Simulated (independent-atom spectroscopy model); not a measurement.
# X-ray reflectivity of CeO₂ / CuO / SrTiO₃ / PbS / InP

Model calculation of the specular X-ray reflectivity by Parratt recursion with Névot-Croce roughness and Henke factors; no beam divergence or background; θ is the grazing angle of incidence, not 2θ. Photon energy 8047.8 eV; layers from the top.

| layer | density (g/cm³) | thickness (nm) | roughness of its top (nm) |
| --- | --- | --- | --- |
| CeO₂ | 6.91 | 11.8 | 0.32 |
| CuO | 5.83 | 25 | 0.6 |
| SrTiO₃ | 4.88 | 53.1 | 0.2 |
| PbS | 7.47 | 15.6 | 0.34 |
| InP | 4.81 | substrate | 0.61 |

```csv
θ (°),log₁₀ R
0.06,-0.02
0.07,-0.02
0.08,-0.03
0.09,-0.03
0.1,-0.04
0.11,-0.04
0.12,-0.04
0.13,-0.05
0.14,-0.05
0.15,-0.06
0.16,-0.06
0.17,-0.07
0.18,-0.07
0.19,-0.08
0.2,-0.08
0.21,-0.09
0.22,-0.10
0.23,-0.10
0.24,-0.11
0.25,-0.12
0.26,-0.13
0.27,-0.15
0.28,-0.16
0.29,-0.18
0.3,-0.20
0.31,-0.23
0.32,-0.27
0.33,-0.35
0.34,-0.49
0.35,-0.52
0.36,-0.63
0.37,-0.55
0.38,-0.66
0.39,-0.85
0.4,-0.79
0.41,-0.99
0.42,-1.04
0.43,-0.99
0.44,-1.08
0.45,-1.19
0.46,-1.30
0.47,-1.36
0.48,-1.46
0.49,-1.78
0.5,-1.71
0.51,-1.54
0.52,-1.75
0.53,-1.97
0.54,-1.69
0.55,-1.71
```

The reflectivity stays below one half from 0.33° on. Away from its ends the grid shows 5 minima deeper than 0.02 in log₁₀ R, and log₁₀ R is -1.7 at 0.55°.
